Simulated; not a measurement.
# A decomposition energy, worked out: Sb5Se

Method: DFT PBE, scalar-relativistic, plane waves, PAW. Settings: cutoff 420 eV, Γ-centred meshes spaced at most about 0.3 Å⁻¹, and about 0.25 Å⁻¹ or finer for metals (2π included), Gaussian smearing. No spin polarisation.

Formation energies are uncorrected and refer to the elements' standard structures at the same level.

Temperature and zero-point effects are left out. Weakly bound directions are ill-defined at this level, which has no dispersion term (Sb2Se3 Pnma). These runs have no spin–orbit coupling, which can matter for Sb. The reference form of Se is held partly by dispersion forces, which this level lacks.

A trial structure of Sb5Se (reached from: YRh5 type (P6/mmm); relaxed: space group P6/mmm (No. 191), a = 6.002 Å, c = 5.632 Å) has a formation energy of 0.374 eV/atom. It holds Sb–Sb nets (shortest 3.00 Å). At its composition the lowest mixture among the elements and 2 reference phases computed alike (others may be missing) consists of these:

```csv
phase,source,ΔE_f (eV/atom)
Sb (solid),element,-0.002
Sb2Se3 (Pnma),Materials Project,-0.263
```

The lowest database cell of Sb (-0.002) lies slightly below the reference, hence the non-zero entry.

**Question.** Write the balanced decomposition and find its energy per atom, per formula unit and per mole of formula units.

**Answer.** Balancing Sb and Se gives 3 Sb5Se → 13 Sb + Sb2Se3. The left side holds 18 atoms, and the products take 13/18 (Sb) and 5/18 (Sb2Se3) of them. The mixture therefore lies at 13/18 × (-0.002) + 5/18 × (-0.263) = -0.075 eV/atom. The reaction energy is -0.075 − (0.374) = -0.449 eV/atom. Times 6 atoms that is -2.694 eV per Sb5Se, and times 96.485 it is -260 kJ per mole of Sb5Se. Decomposition is downhill, so the trial structure is unstable against this mixture.
